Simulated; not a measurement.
Input:

Input:
```yaml
crystal:
  lattice:
    - [4.0200519107, 0.0, 0.0]
    - [0.0, 4.0200519107, 0.0]
    - [0.0, 0.0, 4.0200519107]
  atoms:
    - { symbol: Ga, position: [0.0, 0.0, 0.0] }
    - { symbol: Ru, position: [0.0, 0.5, 0.5] }
    - { symbol: Ru, position: [0.5, 0.0, 0.5] }
    - { symbol: Ru, position: [0.5, 0.5, 0.0] }
    - { symbol: C, position: [0.5, 0.5, 0.5] }
kpoints:
  mp_grid: { grid: [8, 8, 8] }
  band_path:
    path:
      - [[0.0, 0.0, 0.0], [0.0, 0.5, 0.0], [0.5, 0.5, 0.0], [0.0, 0.0, 0.0], [0.5, 0.5, 0.5], [0.0, 0.5, 0.0]]  # Γ-X-M-Γ-R-X
      - [[0.5, 0.5, 0.5], [0.5, 0.5, 0.0]]  # R-M
    npoints: 12
basis: { xc_grid: 2 }
hamiltonian:
  xc: pbe
  pseudopotentials: { paw: { folder: ./paw }, kind: paw_fr }
magnetization: { noncollinear: true, spin_orbit: true }
scf:
  n_extra_bands: 13
  convergence: { dr2_threshold: 0.0000000001 }
  occupations: { method: gaussian, width: 0.05 }
output: { eigenvalues: true }
```

Output (shortened):

```
Pseudopotential: Ga, paw, valence charge 13
Pseudopotential: Ru, paw, valence charge 16
Pseudopotential: C, paw, valence charge 4
Functional definition: PBE
non-collinear run that drives no moment, with spin-orbit …
Crystal: 5 atoms, lattice volume = 64.967 Å³
Basis set: ecut = 420 eV, 1309 PW (Γ), exchange–correlation on 54×54×54 points (8 copies of the dense FFT grid, shifted against one another)
Bands: 78, of which v1, the nominal top of the filled ones, is band 65 counted from 1 (64 counted from 0)
Symmetry: 48 space group operations + 48 with time reversal
k-points: 35 of 512
Projection manifold: j_resolved (fully-relativistic pseudo-atomic orbitals)
SCF iter   1: F=—  HF=-21678.400074 eV  |F-HF|=—  |Δ(HF+E_count)|=         —  Δρ=1.43e-1  dr2=1.57e1  dr2_m=0.00e0 (ungated)  ethr=3.10e-3  |M|=0.00e0 ∫|m|=0.00e0 μB  |m|>n=0.0e0 m-floor=0.0e0 τ_xc=0.0e0  β_m=0.30  ⟨swp⟩=6.7  Hψ=5826  notcnv=0  defer=8
preconditioner: auto → Kerker (q_TF=auto, 2.729 Å⁻¹)
spin=Noncollinear: Kerker preconditioning applied to the charge; magnetization (m_x, m_y, m_z) channels mix plain (no charge-response kernel on spin).
SCF iter   2: F=—  HF=-21675.589469 eV  |F-HF|=—  |Δ(HF+E_count)|=    2.81e0  Δρ=7.64e-2  dr2=4.16e0  dr2_m=0.00e0 (ungated)  ethr=3.10e-3  |M|=0.00e0 ∫|m|=0.00e0 μB  |m|>n=0.0e0 m-floor=0.0e0 τ_xc=0.0e0  β_m=0.45  ⟨swp⟩=2.1  Hψ=2247  notcnv=0  defer=174
SCF iter   3: F=—  HF=-21674.593664 eV  |F-HF|=—  |Δ(HF+E_count)|=   9.96e-1  Δρ=2.06e-2  dr2=1.03e-1  dr2_m=0.00e0 (ungated)  ethr=3.10e-3  |M|=0.00e0 ∫|m|=0.00e0 μB  |m|>n=0.0e0 m-floor=0.0e0 τ_xc=0.0e0  β_m=0.68  ⟨swp⟩=2.2  Hψ=2222  notcnv=0  defer=180
SCF iter   4: F=—  HF=-21674.597267 eV  |F-HF|=—  |Δ(HF+E_count)|=   3.60e-3  Δρ=4.17e-3  dr2=7.02e-3  dr2_m=0.00e0 (ungated)  ethr=1.59e-4  |M|=0.00e0 ∫|m|=0.00e0 μB  |m|>n=0.0e0 m-floor=0.0e0 τ_xc=0.0e0  β_m=0.58  ⟨swp⟩=2.1  Hψ=2269  notcnv=0  defer=178
SCF iter   5: F=—  HF=-21674.591380 eV  |F-HF|=—  |Δ(HF+E_count)|=   5.89e-3  Δρ=1.49e-3  dr2=1.01e-3  dr2_m=0.00e0 (ungated)  ethr=1.08e-5  |M|=0.00e0 ∫|m|=0.00e0 μB  |m|>n=0.0e0 m-floor=0.0e0 τ_xc=0.0e0  β_m=0.73  ⟨swp⟩=2.2  Hψ=1885  notcnv=0  defer=178
SCF iter   6: F=—  HF=-21674.591689 eV  |F-HF|=—  |Δ(HF+E_count)|=   3.08e-4  Δρ=6.22e-4  dr2=1.29e-4  dr2_m=0.00e0 (ungated)  ethr=1.56e-6  |M|=0.00e0 ∫|m|=0.00e0 μB  |m|>n=0.0e0 m-floor=0.0e0 τ_xc=0.0e0  β_m=0.86  ⟨swp⟩=2.0  Hψ=1992  notcnv=0  defer=178
SCF iter   7: F=—  HF=-21674.591713 eV  |F-HF|=—  |Δ(HF+E_count)|=   2.41e-5  Δρ=1.21e-4  dr2=9.17e-6  dr2_m=0.00e0 (ungated)  ethr=1.98e-7  |M|=0.00e0 ∫|m|=0.00e0 μB  |m|>n=0.0e0 m-floor=0.0e0 τ_xc=0.0e0  β_m=0.89  ⟨swp⟩=2.3  Hψ=1933  notcnv=0  defer=178
SCF iter   8: F=—  HF=-21674.591716 eV  |F-HF|=—  |Δ(HF+E_count)|=   2.81e-6  Δρ=4.14e-5  dr2=8.88e-7  dr2_m=0.00e0 (ungated)  ethr=1.41e-8  |M|=0.00e0 ∫|m|=0.00e0 μB  |m|>n=0.0e0 m-floor=0.0e0 τ_xc=0.0e0  β_m=0.95  ⟨swp⟩=2.0  Hψ=1948  notcnv=0  defer=178
SCF iter  12: F=-21674.591716 eV  HF=-21674.591716 eV  |F-HF|=3.64e-12  |Δ(HF+E_count)|=  1.46e-11  Δρ=1.31e-7  dr2=1.13e-11  dr2_m=0.00e0 (ungated)  ethr=1.00e-12  |M|=0.00e0 ∫|m|=0.00e0 μB  |m|>n=0.0e0 m-floor=0.0e0 τ_xc=0.0e0  ⟨swp⟩=8.7  Hψ=3829  notcnv=0
SCF 1 converged in 12 iterations: F = -21674.591716 eV  dr2 = 1.13e-11
NSCF: frozen V_eff on 74 k-points
SCF converged after 12 iterations
Magnetization: |M| = 0.0000 μB,  M = (+0.0000, +0.0000, +0.0000) μB
Absolute magnetization: 0.0000 μB (∫|m|)
  site 0: m = (+0.0000, +0.0000, +0.0000) μB, |m| = 0.0000 μB  (R = 1.17 Å)
  site 1: m = (+0.0000, +0.0000, +0.0000) μB, |m| = 0.0000 μB  (R = 0.83 Å)
  site 2: m = (+0.0000, +0.0000, +0.0000) μB, |m| = 0.0000 μB  (R = 0.83 Å)
  site 3: m = (+0.0000, +0.0000, +0.0000) μB, |m| = 0.0000 μB  (R = 0.83 Å)
  site 4: m = (+0.0000, +0.0000, +0.0000) μB, |m| = 0.0000 μB  (R = 0.83 Å)
Free energy (F): -21674.591716 eV
Harris-Foulkes:  -21674.591716 eV  (|F-HF|=3.64e-12)
Internal energy: -21674.586619 eV  (E = F + TS)
E sigma→0 (E₀):  -21674.589167 eV
Entropy (-TS):   -0.005097 eV (-1.019 meV/atom)
Fermi energy:    18.374434 eV
--- Per-component energies (eV) ---
  E_band       = -275.611424
  E_kinetic    = 1582.831943
  E_local      = -5497.076059  (includes V_loc(G=0)·N_el)
  E_nonlocal   = 1175.952386
  E_hartree    = 2251.718994
  E_xc         = -619.185105
  E_vxc        = -757.534168  (∫ρ·V_xc dr)
  E_paw        = -12606.280861  (= ΣΔE_a)
  E_vpaw       = -1283.225403  (= ΣTr[D̂ρ^β])
  E_aug_tail   = 0.001795  (compensation charges beyond the density's cutoff)
  E_ewald      = -7962.549712
  E_smearing   = -0.005097  (= −TS)
  E_closure    =  0.000000  (closes the sum)
  Σ components = -21674.591716   (vs F -21674.591716, Δ=0.00e0)
  [band-id]    e_kinetic+e_local+e_nonlocal+2·e_hartree+e_vxc+e_vpaw+e_augmentation_tail = -275.611518   (vs E_band -275.611424, Δ=-9.38e-5)
--- Band table (eV; the first three rows and the last of 35) ---
  k-point 0: bands = ["-54.2433", "-54.2433", "-54.1501", "-54.1501", "-54.1501", "-54.1501", "-26.6695", "-26.6695", "-26.6695", "-26.6695", "-26.4183", "-26.4183", "-23.5958", "-23.5958", "-23.2948", "-23.2948", "-23.2948", "-23.2948", "-22.9611", …
  k-point 1: bands = ["-54.2401", "-54.2401", "-54.1533", "-54.1533", "-54.1501", "-54.1501", "-26.6693", "-26.6693", "-26.6610", "-26.6610", "-26.4268", "-26.4268", "-23.5842", "-23.5842", "-23.3004", "-23.3004", "-23.2897", "-23.2897", "-22.9639", …
  k-point 2: bands = ["-54.2314", "-54.2314", "-54.1621", "-54.1621", "-54.1501", "-54.1501", "-26.6687", "-26.6687", "-26.6372", "-26.6372", "-26.4507", "-26.4507", "-23.5526", "-23.5526", "-23.3170", "-23.3170", "-23.2766", "-23.2766", "-22.9765", …
  k-point 34: bands = ["-54.1811", "-54.1811", "-54.1811", "-54.1811", "-54.1811", "-54.1811", "-26.6733", "-26.6733", "-26.5618", "-26.5618", "-26.5618", "-26.5618", "-23.5341", "-23.5341", "-23.2735", "-23.2735", "-23.2735", "-23.2735", "-23.1957", …
```

Cost: roughly 60 core-seconds on shared cores.

Space group Pm-3m (anti-perovskite). The start of the workflow was typed in or built on a structure type; neither database checked (COD, Materials Project) lists it. Its standing as an ambient phase is unchecked. The PBE relaxation kept the symmetry of its start; its stability against distortions is not shown here. No spin polarisation was allowed.

Potentials: the earlier of the program's two PAW sets.

The program is a plane-wave DFT code.
